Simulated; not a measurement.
GaSb:
```yaml
crystal:
  lattice:
    - [3.53649, 0.00000, 0.00000]
    - [0.00000, 3.53649, 0.00000]
    - [0.00000, 0.00000, 3.53649]
  atoms:
    - { symbol: Ga, position: [0.00000, 0.00000, 0.00000] }
    - { symbol: Sb, position: [0.50000, 0.50000, 0.50000] }
```

Relaxed with PBEsol. Special points in fractions of this cell's reciprocal vectors: Γ (0.000, 0.000, 0.000); X (0.000, 0.500, 0.000); M (0.500, 0.500, 0.000); R (0.500, 0.500, 0.500).

**Question.** List the band energies nearest the Fermi level at these points for PBEsol with spin–orbit coupling in a plane-wave PAW code.

**Answer.** In eV from the Fermi level; about four levels below and three above (degenerate sets whole), none deeper than 8.9 eV; … stands for higher levels left out; points with the same levels are listed once.

| k | below | above |
|---|---|---|
| Γ | -0.23 -0.23 -0.23 -0.23 | 4.24 4.24 4.24 4.24 |
| X | -8.02 -8.02 | 1.58 1.58 2.26 2.26 |
| M | -4.95 -4.95 -4.81 -4.81 | 3.14 3.14 5.50 5.50 |
| R | -0.60 -0.60 -0.60 -0.60 | 19.01 19.01 … |

Space group Pm-3m (CsCl type). The cell is a constructed one: a structure type filled with these elements; neither database checked (COD, Materials Project) lists it. It is not the phase usual at ambient conditions (space group No. 216). Symmetry was held in the PBEsol relaxation. At this level the phase is mechanically unstable.

Potentials: the earlier of the program's two PAW sets. The files were generated under PBE; for other functionals the program regenerates the frozen cores, and for LDA and PBEsol the local potential too.
